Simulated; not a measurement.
The relaxed structure here is a generated cell of TaAs: the first start was made by a random draw of sites in a space group, and the end was not matched to a known phase here, so it may be hypothetical. Known forms of TaAs include space group No. 109.

One stationary structure of TaAs. Space group Immm (No. 71). Method: PBE (plane waves to 420 eV, PAW, scalar-relativistic).

Space group Immm (No. 71); a = 6.035 Å, b = 7.217 Å, c = 7.487 Å, α = 90.00°, β = 90.00°, γ = 90.00°

```json
[
 {"atom": "As", "site": "8n", "symmetry": "..m", "x": "0.2138", "y": "0.2182", "z": "0.0000"},
 {"atom": "Ta", "site": "8m", "symmetry": ".m.", "x": "0.2125", "y": "0.0000", "z": "0.2910"}
]
```
(The calculation used a cell of 8 atoms; values per cell refer to that cell.)

```yaml
volume_per_atom: 20.38 Å³
band_gap: no gap (metallic)
Density of states at the Fermi level: about 0.76 states/eV/atom (0.05 eV Fermi–Dirac broadening, 10×10×10 k-mesh)
shortest_distances: Ta–Ta 2.56 Å; As–As 2.58 Å; As–Ta 2.60 Å
k-mesh: 10×10×10
```

Band energies at high-symmetry points (eV from the Fermi level; labels of this space group; no spin-orbit coupling), from −5 eV up to 2.4 eV:

| point | energies |
|---|---|
| Γ | -4.98 -4.84 -4.39 -2.88 -2.55 -2.54 -2.52 -2.33 -2.11 -1.36 -0.61 -0.28 0.17 0.89 1.01 1.07 1.27 1.85 1.90 2.01 |
| X | -4.27 -4.04 -3.17 -2.95 -2.56 -2.36 -1.99 -1.91 -1.89 -1.02 -0.87 -0.62 -0.62 0.30 0.95 1.18 1.38 1.62 1.62 |
| F2 | -4.96 -4.06 -4.02 -3.28 -2.96 -2.62 -2.29 -1.78 -1.70 -1.54 -1.31 -0.98 -0.76 -0.33 0.04 0.76 1.00 1.33 1.37 1.54 |
| Σ0 | -4.96 -4.06 -4.02 -3.28 -2.96 -2.62 -2.29 -1.78 -1.70 -1.54 -1.31 -0.98 -0.76 -0.33 0.04 0.76 1.00 1.33 1.37 1.54 |
| Y0 | -4.28 -4.04 -3.20 -2.95 -2.53 -2.37 -1.99 -1.93 -1.87 -1.03 -0.88 -0.62 -0.61 0.30 0.95 1.18 1.38 1.61 1.62 |
| U0 | -4.28 -4.04 -3.20 -2.95 -2.53 -2.37 -1.99 -1.93 -1.87 -1.03 -0.88 -0.62 -0.61 0.30 0.95 1.18 1.38 1.61 1.62 |
| R | -4.20 -4.10 -4.01 -3.48 -3.38 -2.41 -2.32 -2.26 -2.01 -1.40 -1.10 -0.76 -0.71 -0.43 -0.37 0.06 0.09 1.19 1.57 1.62 1.70 1.71 |
| W | -4.94 -4.70 -4.40 -3.94 -3.62 -3.23 -3.09 -2.81 -2.49 -2.19 -1.95 -0.68 -0.46 -0.14 0.24 0.27 0.27 0.65 0.75 1.01 1.53 2.00 2.13 2.32 |

No spin polarisation in the result.

The run could not lose the symmetry of its start, so the end can be a saddle point.
